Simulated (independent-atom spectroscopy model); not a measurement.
Electron backscattering and penetration of K₄HgP₂

Material: K₄HgP₂, density 2.778 g/cm³ (from a cell in the Crystallography Open Database). Monte Carlo simulation with 6000 electron tracks, free-atom Dirac elastic cross sections and the Joy-Luo stopping power; no straggling, secondaries or channelling.

Beam tilt 0° from the normal.

```
beam (keV)  backscatter coefficient  mean exit energy / beam energy  depth holding 99 % of tracks (nm)  median deposition depth (nm)  radius holding 90 % of exits (nm)
         2                     0.32                            0.69                                100                            31                                 47
         5                     0.33                            0.70                                380                           120                                190
        25                     0.35                            0.71                               4800                          1500                               2600
```

Run: 1.3 s of CPU time on 1 thread of Intel(R) Xeon(R) Processor @ 2.60GHz (shared host), peak memory 0.87 GiB.
